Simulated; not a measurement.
Cu2Se:
```
CELL_PARAMETERS angstrom
      0.00000     2.85913     2.85913
      2.85913     0.00000     2.85913
      2.85913     2.85913     0.00000
ATOMIC_POSITIONS crystal
  Cu 0.75000 0.75000 0.75000
  Cu 0.25000 0.25000 0.25000
  Se 0.00000 0.00000 0.00000
```

Relaxed with PBEsol.

Problem. Decompose the optical modes at the zone centre into irreducible representations, and say which are infrared and Raman allowed.

Solution. Point group m-3m: Γ_opt = T1u + T2g. Infrared: T1u. Raman: T2g.

Problem. Assign frequencies (DFPT, the unnamed program at the PBEsol level (PAW)).

Solution. T1u 102, T2g 107 cm⁻¹.

Space group Fm-3m (anti-fluorite). The workflow started from a Materials Project entry (that database holds measured and hypothetical structures alike); the Crystallography Open Database copy checked does not list it. COD files the formula under space group No. 216, so this cell is another polymorph or a model. Whether it is the stable phase at ambient conditions was not checked. The cell was relaxed with PBEsol under the symmetry of its start; of distortions, only those at the zone centre were tested. The run is not spin-polarised. A small band overlap can be real or an error of a semilocal functional. As this level gives no gap, phonon frequencies hold no LO–TO term and depend on the k-mesh and smearing (Fermi–Dirac, 0.1 eV here).

Potentials: the later of the program's two PAW sets.
